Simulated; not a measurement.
AlBO3, in the lowest of the structures calculated here: R-3c, hexagonal axes (No. 167), hR10; a = b = 4.4753 Å, c = 13.7376 Å, α = β = 90.00°, γ = 120.00°; Al 6b (0.000, 0.000, 0.000); B 6a (0.000, 0.000, 0.250); O 18e (0.309, 0.309, 0.250). These are PBEsol (plane waves to 420 eV, PAW, scalar-relativistic) values and carry that method's errors. Element references, the lowest calculated here: Al (Fm-3m), B (R-3m), O (C2/m, ferromagnetic, forced by one molecule a cell; α-O2 is antiferromagnetic); gases are represented by their molecular solids.

Q: What formation energy of this R-3c form of AlBO3 from the elements does PBEsol give?

A: -2.78 eV/atom.

Static energies, no anion corrections, no zero-point energy. Values are rounded to 0.01 eV/atom. The compounds carry no spin polarisation.
